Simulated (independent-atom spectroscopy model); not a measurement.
Simulated ion backscattering from a thin film (Rutherford cross sections with L'Ecuyer screening, mean atomic weights, no energy loss or resonances); ideal resolution, and atoms about as light as the ion give no peak. Conditions: 1.5 MeV ⁴He ions, scattering angle 120°.

Question: Which composition gives this spectrum?

| energy (keV) | relative intensity |
| --- | --- |
| 975 | 9.6 |
| 1335 | 100.0 |
| 1380 | 88.5 |

In this model the signal per atom, relative to the largest, is 0.0540 for the peak at 975, 0.565 for the peak at 1335, 1.00 for the peak at 1380.

A. NdSi₃Rh
B. NdSi₂Rh₂
C. NdSi₂Rh₃
D. Nd₂Si₃Rh

Answer: B. Assignments: 975 Si, 1335 Rh, 1380 Nd. Intensity over signal per atom gives Si 9.6/0.0540 ≈ 180, Rh 100.0/0.565 ≈ 180, Nd 88.5/1.00 ≈ 89, in the ratio 2 : 2 : 1.
